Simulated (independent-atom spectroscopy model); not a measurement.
**NdCo₂As₂: ion backscattering**

Material: NdCo₂As₂, density 8.285 g/cm³ (from a DFT-relaxed cell). Calculated for a thin film: kinematic factor at the mean atomic weight, Rutherford cross section in the laboratory frame with L'Ecuyer screening, area = atoms × cross section. Energy loss, isotope splitting and nuclear resonances are left out, resolution is ideal, and atoms about as light as the ion give no peak.

Conditions: 3 MeV ⁷Li ions, scattering angle 160°.

| energy (keV) | assignment | relative intensity | kinematic factor | cross section (b/sr) |
| --- | --- | --- | --- | --- |
| 1886 | Co | 39.9 | 0.6287 | 0.973 |
| 2084 | As | 60.2 | 0.6946 | 1.47 |
| 2484 | Nd | 100.0 | 0.8279 | 4.88 |

Question: How do the shares of the listed intensity compare with the atomic fractions?

Answer: Nd: 50.0 % of the intensity, 20.0 % of the atoms; As: 30.1 % of the intensity, 40.0 % of the atoms; Co: 19.9 % of the intensity, 40.0 % of the atoms. The Rutherford cross section grows roughly as Z².
